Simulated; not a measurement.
## How far is this Si3B from the hull?

The calculation used DFT PBE, scalar-relativistic, plane waves, PAW. All cells share a 420 eV cutoff and Γ-centred k meshes spaced at most about 0.3 Å⁻¹ (about 0.25 or finer for metals, 2π included). No spin polarisation.

Energies over the elements count from the elements' standard structures at the same level, with no fitted energy shifts.

Temperature and zero-point effects are left out.

The competitors are the elements and 2 reference phases of this chemical system (from databases or known types: SiB3, SiB6), relaxed at the same level; other known phases may be missing.

The candidate was reached from: Co3Rh type (P-6m2).

```cif
data_structure
_symmetry_space_group_name_H-M 'P 1'
_symmetry_Int_Tables_number 1
_cell_length_a 3.1597
_cell_length_b 3.1597
_cell_length_c 6.1023
_cell_angle_alpha 90.000
_cell_angle_beta 90.000
_cell_angle_gamma 120.000
_cell_volume 52.76
loop_
_atom_site_label
_atom_site_type_symbol
_atom_site_fract_x
_atom_site_fract_y
_atom_site_fract_z
_atom_site_occupancy
Si1 Si 0.66667 0.33333 0.00000 1
Si2 Si 0.33333 0.66667 0.69100 1
Si3 Si 0.33333 0.66667 0.30900 1
B1 B 0.66667 0.33333 0.50000 1
```

Question: Where does it stand against these competitors?

Answer: Not stable. Its formation energy is 0.518 eV/atom. The lowest competing mixture at this composition is this:

```json
{"phase": "Si", "space group": "-", "source": "element", "share of atoms": "0.6667", "ΔE_f (eV/atom)": "-0.0007"}
{"phase": "SiB3", "space group": "Imma (No. 74)", "source": "Materials Project", "share of atoms": "0.3333", "ΔE_f (eV/atom)": "-0.040"}
```

The lowest database cell of Si (-0.0007) lies slightly below the reference, hence the non-zero entry.

The mixture lies at -0.014 eV/atom, and the candidate lies 0.53 eV/atom above it. The candidate matches no cell in the subsets of the Crystallography Open Database and the Materials Project at hand. A phase this far over the hull is unlikely to be made. It holds Si–Si pairs (shortest 2.33 Å).
